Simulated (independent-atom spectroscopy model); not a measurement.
## X-ray reflectivity of Ga₂O₃ / SrTiO₃

Simulated: specular X-ray reflectivity by Parratt recursion with Névot-Croce roughness and Henke factors; no beam divergence or background; θ is the grazing angle of incidence, not 2θ. Photon energy 8047.8 eV; layers from the top.

| layer | density (g/cm³) | thickness (nm) | roughness of its top (nm) |
| --- | --- | --- | --- |
| Ga₂O₃ | 5.39 | 10.1 | 0.62 |
| SrTiO₃ | 5.12 | substrate | 0.7 |

| θ (°) | log₁₀ R |
| --- | --- |
| 0.1 | -0.01 |
| 0.15 | -0.01 |
| 0.2 | -0.02 |
| 0.25 | -0.02 |
| 0.3 | -0.07 |
| 0.35 | -0.73 |
| 0.4 | -1.23 |
| 0.45 | -1.60 |
| 0.5 | -1.88 |
| 0.55 | -2.09 |
| 0.6 | -2.26 |
| 0.65 | -2.43 |
| 0.7 | -2.59 |
| 0.75 | -2.77 |
| 0.8 | -2.94 |
| 0.85 | -3.10 |
| 0.9 | -3.24 |
| 0.95 | -3.35 |
| 1 | -3.46 |
| 1.05 | -3.57 |
| 1.1 | -3.69 |
| 1.15 | -3.82 |
| 1.2 | -3.95 |
| 1.25 | -4.08 |
| 1.3 | -4.20 |
| 1.35 | -4.31 |
| 1.4 | -4.40 |
| 1.45 | -4.50 |
| 1.5 | -4.60 |
| 1.55 | -4.71 |
| 1.6 | -4.84 |
| 1.65 | -4.96 |
| 1.7 | -5.08 |
| 1.75 | -5.19 |
| 1.8 | -5.29 |
| 1.85 | -5.38 |
| 1.9 | -5.48 |
| 1.95 | -5.59 |
| 2 | -5.71 |
| 2.05 | -5.84 |
| 2.1 | -5.96 |
| 2.15 | -6.08 |
| 2.2 | -6.19 |
| 2.25 | -6.29 |
| 2.3 | -6.39 |
| 2.35 | -6.50 |
| 2.4 | -6.62 |
| 2.45 | -6.75 |
| 2.5 | -6.88 |
| 2.55 | -7.01 |

The reflectivity stays below one half from 0.35° on. Away from its ends the grid shows no minima deeper than 0.02 in log₁₀ R, and log₁₀ R is -7.0 at 2.55°.
